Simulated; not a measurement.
NbAl3 (I4/mmm), relaxed and computed with several functionals (plane waves, PAW).

```
functional  a (Å)  c (Å)  V (Å³/atom)  ΔH_f (eV/atom)  B₀ by P(V) fit (GPa)  highest Γ mode, no LO–TO term (cm⁻¹)
----------  -----  -----  -----------  --------------  --------------------  ------------------------------------
r²SCAN          …      …            …               …                     …                                     …
PBEsol      3.824  8.568        15.66           -0.42                   133                                   360
LDA         3.793  8.509        15.30           -0.44                   138                                   363
```

Complete the blanks.


- r²SCAN, a (Å): 3.834
- r²SCAN, c (Å): 8.577
- r²SCAN, V (Å³/atom): 15.76
- r²SCAN, ΔH_f (eV/atom): -0.48
- r²SCAN, B₀ by P(V) fit (GPa): 136
- r²SCAN, highest Γ mode, no LO–TO term (cm⁻¹): 366

Standing as an ambient phase not checked: NbAl3, I4/mmm (Al on 2b, Al on 4d, Nb on 2a). Perhaps ordered models of mixed-site phases: NbAl3, I4/mmm (Al on 2b, Al on 4d, Nb on 2a). All cells were relaxed under the symmetry of their starts (and spin orders); stability against distortions was not tested throughout. Rows with no word on spin ran without spin polarisation. Scalar-relativistic: spin–orbit coupling is off unless named, which matters more the heavier the elements.

Potentials: the later of the program's two PAW sets.

The program is a plane-wave DFT code.

Formation energies count from the lowest solids of the elements computed at the same level, not from gases.
